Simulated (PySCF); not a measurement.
A molecule has these computed properties:

orbital gap (PBE0/def2-TZVPD, PySCF; gas phase, geometry B3LYP-D3(BJ)/def2-TZVP): 5.56 eV
orbital gap (PBE/def2-TZVPD, PySCF; gas phase, geometry B3LYP-D3(BJ)/def2-TZVP): 2.98 eV
orbital gap (M06-2X/def2-TZVPD, PySCF; gas phase, geometry PBE-D3(BJ)/def2-TZVP): 8.07 eV
mean static polarisability (M06-2X/def2-TZVPD, PySCF; gas phase, geometry PBE-D3(BJ)/def2-TZVP): 21.6 bohr³
highest occupied level (PBE/def2-TZVPD, PySCF; gas phase, geometry B3LYP-D3(BJ)/def2-TZVP): -15.38 eV
mean static polarisability (PBE/def2-TZVPD, PySCF; gas phase, geometry B3LYP-D3(BJ)/def2-TZVP): 21.5 bohr³
highest occupied level (M06-2X/def2-TZVPD, PySCF; gas phase, geometry PBE-D3(BJ)/def2-TZVP): -18.19 eV
highest occupied level (PBE0/def2-TZVPD, PySCF; gas phase, geometry B3LYP-D3(BJ)/def2-TZVP): -16.82 eV
mean static polarisability (PBE0/def2-TZVPD, PySCF; gas phase, geometry B3LYP-D3(BJ)/def2-TZVP): 21.2 bohr³

Question: To which candidate do these values belong?
A. HAlCl2 (SMILES [Cl][AlH][Cl])
B. Cl2In+ (SMILES [Cl][In+][Cl])
C. CH2Cl+ (SMILES [CH2+]Cl)
D. Cl3Zr (SMILES [Cl][Zr]([Cl])[Cl], multiplicity 2)

Answer: C, CH2Cl+ (SMILES [CH2+]Cl). The others differ: HAlCl2 (SMILES [Cl][AlH][Cl]) has mean static polarisability 52.2 bohr³ (M06-2X/def2-TZVPD, PySCF; gas phase, geometry PBE0-D3(BJ)/def2-TZVP) and highest occupied level -10.60 eV (M06-2X/def2-TZVPD, PySCF; gas phase, geometry PBE0-D3(BJ)/def2-TZVP); Cl2In+ (SMILES [Cl][In+][Cl]) has mean static polarisability 55.8 bohr³ (PBE/def2-TZVPD, PySCF) and orbital gap 3.59 eV (PBE/def2-TZVPD, PySCF); Cl3Zr (SMILES [Cl][Zr]([Cl])[Cl], multiplicity 2) has mean static polarisability 93.8 bohr³ (PBE/def2-TZVPD, PySCF; gas phase, geometry r2SCAN-D4/def2-SVP) and mean static polarisability 84.8 bohr³ (M06-2X/def2-TZVPD, PySCF; gas phase, geometry r2SCAN-D4/def2-SVP).
